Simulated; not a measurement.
**TaGe2: a first pass over candidate cells**

Computed with DFT PBE, scalar-relativistic, plane waves, PAW. The screen uses 420 eV, coarse Γ-centred meshes (up to 0.6 Å⁻¹ on the start cell), Gaussian smearing of 0.2 eV, tolerances of 0.08 eV/Å and 0.8 GPa and 16 steps at most, with the symmetry of each start kept. No spin polarisation. Energies are free energies per atom, good to about 0.1 eV/atom between metallic cells, end volumes are rough, and groups of ends are read at 0.1 Å.

The candidates are structure types from databases with the species swapped, cells proposed by chemical analogy and random cells on Wyckoff sites, with guessed sizes.

| # | made from | sites | V start (Å³/atom) |
| --- | --- | --- | --- |
| 1 | proposed by analogy (C2/m) | Ta 4i; Ge 4i, 4i | 17.6 |
| 2 | Si2Ni cell (Fm-3m) | Ta 4a; Ge 8c | 17.9 |
| 3 | PrAg2 cell (C2/m) | Ta 4i; Ge 8j | 18.5 |
| 4 | random sites (P6mm) | Ta 1a; Ge 2b | 21.6 |
| 5 | Ce2Sb cell (I4/mmm) | Ta 4e; Ge 4c, 4e | 18.6 |
| 6 | Pr2In cell (P6_3/mmc) | Ta 2c; Ge 2d, 2a | 19.8 |
| 7 | TaPd2 cell (Immm) | Ta 2a; Ge 4i | 18.6 |
| 8 | proposed by analogy (I4/mcm) | Ta 4a; Ge 8h | 17.6 |
| 9 | SiS2 cell (I-42d) | Ta 4a; Ge 8d | 19.8 |
| 10 | random sites (P6_3/mmc) | Ta 2d; Ge 4e | 21.7 |
| 11 | proposed by analogy (Cmcm) | Ta 4c; Ge 4c, 4c | 17.6 |
| 12 | WSe2 cell (P-3m1) | Ta 2d; Ge 2d, 2d | 24.6 |
| 13 | random sites (R3m) | Ta 3a; Ge 3a, 3a | 18.2 |
| 14 | random sites (P6/mmm) | Ta 3f; Ge 6k | 18.5 |
| 15 | random sites (R-3m) | Ta 9e; Ge 18g | 22.4 |
| 16 | proposed by analogy (P6_222) | Ta 3d; Ge 6j | 17.5 |
| 17 | proposed by analogy (Fddd) | Ta 8b; Ge 16f | 17.6 |
| 18 | random sites (P6/mmm) | Ta 1b; Ge 2c | 22.2 |
| 19 | TiCo2 cell (Fd-3m) | Ta 8b; Ge 16c | 19.7 |
| 20 | random sites (R-3m) | Ta 3b; Ge 6c | 19.7 |
| 21 | random sites (P6/mmm) | Ta 1a; Ge 2d | 21.6 |
| 22 | random sites (F-43m) | Ta 4c; Ge 4a, 4d | 22.7 |
| 23 | random sites (Fmmm) | Ta 8h; Ge 8e, 8i | 21.4 |
| 24 | CoSn2 cell (I4/mcm) | Ta 4a; Ge 8h | 15.3 |
| 25 | random sites (Fm-3m) | Ta 4b; Ge 8c | 20.6 |
| 26 | CrS2 cell (P-3m1) | Ta 1a; Ge 2d | 16.6 |
| 27 | random sites (P-3m1) | Ta 2c; Ge 2d, 2d | 19.9 |
| 28 | proposed by analogy (I4/mmm) | Ta 2a; Ge 4e | 17.6 |
| 29 | MoS2 cell (P6_3/mmc) | Ta 2c; Ge 4f | 15.0 |
| 30 | random sites (Pnnn) | Ta 2a; Ge 4f | 20.2 |
| 31 | TaNi2 cell (I4/mmm) | Ta 2a; Ge 4e | 19.9 |
| 32 | Hg2Pt cell (P4/mmm) | Ta 1a; Ge 2e | 17.8 |
| 33 | CaSi2 cell (I4_1/amd) | Ta 4a; Ge 8e | 20.7 |
| 34 | random sites (Cmmm) | Ta 4e; Ge 8n | 17.9 |

Task: What does the screen give?

Result: The lowest end has space group P6_222 (No. 180) and 16.4 Å³/atom; only candidate 16 reaches it. The lowest start before relaxing, candidate 16, is that one. 4 other ends lie within 0.1 eV/atom of it, so the top isn't resolved yet.

```tsv
#	E start (eV/atom)	E end (eV/atom)	end group	V end (Å³/atom)	finished	same end as
16	0.04	0.00	P6_222	16.4	yes	-
7	0.28	0.04	I4/mmm	16.5	yes	-
31	0.28	0.04	I4/mmm	16.5	yes	7
28	0.08	0.04	I4/mmm	16.5	yes	7
17	0.09	0.06	Fddd	16.5	yes	-
1	0.38	0.07	C2/m	17.5	yes	-
9	3.94	0.08	I-42d	17.2	yes	-
5	0.36	0.17	I4/mmm	17.3	yes	-
11	0.27	0.19	Cmcm	17.1	yes	-
24	0.51	0.21	I4/mcm	18.3	yes	-
8	0.27	0.21	I4/mcm	18.3	yes	24
10	2.13	0.29	P6_3/mmc	18.3	yes	-
26	1.83	0.29	P-3m1	17.5	yes	-
3	0.74	0.30	C2/m	18.8	stopped early	-
32	0.49	0.32	P4/mmm	20.6	yes	-
12	3.51	0.42	P-3m1	27.4	yes	-
21	0.97	0.45	P6/mmm	17.3	yes	-
4	1.20	0.45	P6mm	17.4	yes	-
6	0.68	0.46	P6_3/mmc	17.4	yes	-
33	1.39	0.48	I4_1/amd	18.7	stopped early	-
29	2.67	0.48	P6_3/mmc	18.2	yes	-
23	2.89	0.49	Fmmm	22.4	yes	-
18	1.88	0.51	P6/mmm	17.0	yes	-
13	0.67	0.63	R-3m	18.1	yes	-
34	2.74	0.63	Pmmm	19.9	yes	-
20	1.45	0.64	R-3m	19.9	yes	-
2	0.81	0.67	Fm-3m	20.7	yes	-
25	0.67	0.67	Fm-3m	20.6	yes	2
30	2.73	0.71	Pnnn	21.8	stopped early	-
27	1.25	0.81	P-3m1	19.4	stopped early	-
19	0.93	0.85	Fd-3m	17.6	yes	-
22	0.98	0.89	F-43m	20.2	yes	-
15	1.58	1.18	R-3m	24.3	yes	-
14	2.02	1.24	P6/mmm	24.2	yes	-
```

Energies count from the lowest end; groups are read at 0.1 Å. Cells stopped early, at the step cap or the time limit, are upper bounds. Ends are matched loosely, so a merged end can be a slightly distorted copy, and ends listed apart can be strained forms of one structure.

These runs have no spin–orbit coupling, which can matter for Ta. The runs shown took about 23 CPU minutes on Arm Neoverse V2, a shared host. Some types were kept out of the candidates beforehand, so the set may lack a known form.
